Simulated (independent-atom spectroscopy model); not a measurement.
GaFe₂O₄: neutron scattering length density

Material: GaFe₂O₄, density 5.355 g/cm³ (from a DFT-relaxed cell). Calculated from tabulated bound coherent scattering lengths (real part) and cross sections, with absorption scaled as 1/v; nuclear scattering only.

Wavelength 0.5 Å.

```
Scattering length density                                : 6.49 × 10⁻⁶ Å⁻²
Critical q                                               : 0.0181 Å⁻¹
Absorption coefficient                                   : 0.0288 cm⁻¹
Incoherent coefficient                                   : 0.0126 cm⁻¹
N × coherent cross section (no crystal structure)        : 0.605 cm⁻¹
1/e length, absorption and incoherent                    : 242 mm
X-ray scattering length density at Cu Kα (rₑNΣf₁, Henke) : 41.3 × 10⁻⁶ Å⁻²
```
